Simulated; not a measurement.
# LuH$_{2}$: reading a single point

```yaml
crystal:
  lattice:
    - [0.00000, 2.46341, 2.46341]
    - [2.46341, 0.00000, 2.46341]
    - [2.46341, 2.46341, 0.00000]
  atoms:
    - { symbol: Lu, position: [0.00000, 0.00000, 0.00000] }
    - { symbol: H, position: [0.25000, 0.25000, 0.25000] }
    - { symbol: H, position: [0.75000, 0.75000, 0.75000] }
```

Level: r2SCAN, no spin polarisation; 500 eV; 12×12×12 Γ-centred mesh; fermi-dirac occupations (width 0.1396 eV); the program, fixed geometry.

**Question.** What is the formation energy?

**Answer.** -0.76 eV an atom against the elements' usual phases (free molecules for gases, crystals otherwise, with no correction for O₂ or N₂), so it is bound against them; other compounds may still compete. Relaxing would lower it.

**Question.** What do density and ELF say about some of the short contacts?

**Answer.** Lu–H at 2.13 Å: least valence density 0.29 e/Å³ and ELF 0.16 there. H–H at 2.46 Å: least valence density 0.13 e/Å³ and ELF 0.14 there. These are pseudo-fields; inside the PAW spheres they differ from the all-electron ones.

**Question.** Is there a gap?

**Answer.** It is a metal, with about 0.54 states/eV a cell as the mean within 0.25 eV of the Fermi level, mostly Lu d (93 %).

**Question.** Give the Bader charges.

**Answer.** Bader charges in e: Lu +1.66, H -0.83. In the mean Lu gives up most and H takes most.

**Question.** What does the stress say?

**Answer.** The pressure is 4.2 GPa (compression positive), so with the atoms held at these fractions the cell would first expand.

Origin: a known structure type with other elements, at an estimated volume, so it need not be a known compound.

Time and hardware: the run behind this (3 atoms in its input) took 21 s of wall time on one thread (processor not recorded). The program was a development build.
